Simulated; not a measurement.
LiTaO$_{3}$:
```
CELL_PARAMETERS angstrom
      2.56973     1.48364     4.59416
     -2.56973     1.48364     4.59416
      0.00000    -2.96727     4.59416
ATOMIC_POSITIONS crystal
  Li 0.71725 0.71725 0.71725
  Li 0.21725 0.21725 0.21725
  Ta 0.99986 0.99986 0.99986
  Ta 0.49986 0.49986 0.49986
  O  0.63649 0.88134 0.27396
  O  0.88134 0.27396 0.63649
  O  0.27396 0.63649 0.88134
  O  0.13649 0.77396 0.38134
  O  0.38134 0.13649 0.77396
  O  0.77396 0.38134 0.13649
```

Relaxed with HSE06. Special points in fractions of this cell's reciprocal vectors: Γ (0.000, 0.000, 0.000); T (0.500, 0.500, 0.500); H2 (0.764, 0.236, 0.500); H0 (0.500, -0.236, 0.236); L (0.500, 0.000, 0.000); S0 (0.368, -0.368, 0.000); S2 (0.632, 0.000, 0.368); F (0.500, 0.000, 0.500).

Question: List the band energies nearest the valence-band maximum at these points for plane-wave PAW HSE06.

Answer: In eV from the valence-band maximum; about four levels below and three above (degenerate sets whole), none deeper than 8.9 eV; points with the same levels are listed once.

```tsv
k	below	above
Γ	-0.54 -0.54 -0.38 -0.03 -0.03	5.40 5.40 5.76
T	-0.33 -0.33 -0.33 -0.33	6.92 6.92 7.22 7.22 7.22 7.22
H2	-0.74 -0.74 -0.35 -0.35	6.00 6.00 6.94 6.94
L	-0.38 -0.38 -0.28 -0.28	6.27 6.27 7.00 7.00
S0	-0.90 -0.57 -0.47 -0.17	5.62 6.19 6.92
F	-0.96 -0.61 -0.47 -0.28	5.46 6.16 6.82
```

Space group R3c. The cell was relaxed with HSE06 under the symmetry of its start. The run is not spin-polarised. The hybrid was solved on a coarse mesh, the path and, where they were found, the r²SCAN edge points; its band edges are the extreme levels among these. Spin–orbit coupling is left out wherever it is not named.

Potentials: the later of the program's two PAW sets.
